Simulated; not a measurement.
InAs (rock salt, space group No. 225) at seven volumes, PBE in a plane-wave PAW code, scaled uniformly. One row is withheld.

```json
[
 {"V (Å³/atom)": "21.628", "P (GPa)": "7.17"},
 {"V (Å³/atom)": "22.341", "P (GPa)": "4.37"},
 {"V (Å³/atom)": "23.054", "P (GPa)": "1.99"},
 {"V (Å³/atom)": "23.767", "P (GPa)": "0.00"},
 {"V (Å³/atom)": "24.480", "P (GPa)": "-1.67"},
 {"V (Å³/atom)": "25.193", "P (GPa)": "?"},
 {"V (Å³/atom)": "25.906", "P (GPa)": "-4.24"}
]
```

Fit the shown pressures and predict the withheld one.

P = (3/2)B₀(x^(7/2) − x^(5/2))[1 + (3/4)(B′ − 4)(x − 1)] with x = (V₀/V)^(2/3). Least squares on the six rows gives V₀ = 23.769 Å³/atom, B₀ = 60.6 GPa, B′ = 4.80. At V = 25.193, x = 0.9620 and P = -3.07 GPa. The run itself gave -3.07 GPa.

Space group Fm-3m (rock salt). The cell is a constructed one: a structure type filled with these elements; the Crystallography Open Database copy checked does not list it. It is not the phase usual at ambient conditions (space group No. 216). The cell was relaxed with PBE under the symmetry of its start; its stability against distortions is not shown here.

Potentials: the later of the program's two PAW sets.
